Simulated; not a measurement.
The start is a generated cell, FeNi placed in the AFLOW prototype AB_hP8_194_ad_f (B_i, as in TiAs). The cell and all atomic positions are relaxed at zero pressure with PBEsol (plane waves to 420 eV, PAW, scalar-relativistic). The first steps use a coarse 12×12×3 k-mesh.

The start:
```
FeNi
1.0
    3.13424     0.00000     0.00000
   -1.56712     2.71433     0.00000
    0.00000     0.00000    10.57374
Fe Ni
4 4
Direct
  0.33333   0.66667   0.12500
  0.66667   0.33333   0.62500
  0.66667   0.33333   0.87500
  0.33333   0.66667   0.37500
  0.00000   0.00000   0.00000
  0.00000   0.00000   0.50000
  0.33333   0.66667   0.75000
  0.66667   0.33333   0.25000
```
Spin-polarised start, with parallel moments on Fe, Ni.

What pressure does the first self-consistent step give?

+23.6 GPa (positive: the cell is compressed).

What is the largest force in the starting geometry, and on which atom (counted from 1)?

0.51 eV/Å, on Fe1, Fe2, Fe3, Fe4 (atoms numbered as listed).

How much energy is released per atom?

0.74 eV/atom.

How does the volume change?

-4.2 %, from 11.24 to 10.77 Å³/atom.

What magnetic moments remain?

Net 1.56 μB/atom, ferromagnetic.

The space group stays P6₃/mmc (No. 194) (the run could not lower it), with 8 atoms in the primitive magnetic cell. Final values are on a 21×21×3 k-mesh of the relaxed cell. Spin state reached: ferromagnetic (net 1.56 μB/atom), from parallel starting moments; other spin orders were not run from this start.

The run could not lose the symmetry of its start; a randomly shaken copy of 8 atoms returns to this structure.

The relaxed structure here is a generated cell of FeNi: the first start was made by placing the elements on the sites of a structure type, and the end was not matched to a known phase here, so it may be hypothetical.
